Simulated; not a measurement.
**Property card for NdTe**

NdTe:
```yaml
crystal:
  lattice:
    - [0.00000, 3.26588, 3.26588]
    - [3.26588, 0.00000, 3.26588]
    - [3.26588, 3.26588, 0.00000]
  atoms:
    - { symbol: Nd, position: [0.00000, 0.00000, 0.00000] }
    - { symbol: Te, position: [0.50000, 0.50000, 0.50000] }
```

Space group Fm-3m (No. 225), rock salt; conventional cell a = b = c = 6.532 Å, α = β = γ = 90.00°.

Method: DFT-r²SCAN with PAW potentials. The cell and atoms are relaxed at this level. Other levels are named where they apply.

### Cell and energy

```
Item                 Result
---------------  ----------
Volume per atom    34.83 Å³
Density          6.48 g/cm³
```

### Electronic structure

```
Item                                                                       Result
------------------------------------  -------------------------------------------
Electronic character                                            metallic (no gap)
Density of states at the Fermi level  1.5 states/eV per atom (mean over ±0.08 eV)
```

### Magnetism

```
Item                                                     Result
----------------------------------------  ---------------------
Magnetic order                                    ferromagnetic
Net moment                                     1.92 μB per atom
```

The workflow started from a Materials Project entry (that database holds measured and hypothetical structures alike); the Crystallography Open Database files this formula in space group No. 225, but the cells were not matched. Whether it is the stable phase at ambient conditions was not checked. The cell keeps a stress of up to 0.3 GPa. Symmetry was held in the r²SCAN relaxation; its stability against distortions is not shown here. Magnetic state: the run started spin-polarised and ended ferromagnetic, the only order run, not a proven ground state. The cell computed holds one magnetic atom, so no antiferromagnetic order was within reach. The 4f shell is in the valence and its filling here is close to that of divalent Nd (4f⁴), whereas real NdTe is a trivalent (4f³) metal. The cell volume and the moment belong to this 4f filling: the cell is too large and the Nd spin moment too high for the real compound. The state reached may also lie above the lowest one at this level. Other orbital occupations within this spin state were not tried. No Hubbard U is applied. Point labels and valley counts follow the cell and symmetry of the run, lower than the named group. Spin–orbit coupling is left out wherever it is not named.

Potentials: the later of the program's two PAW sets.
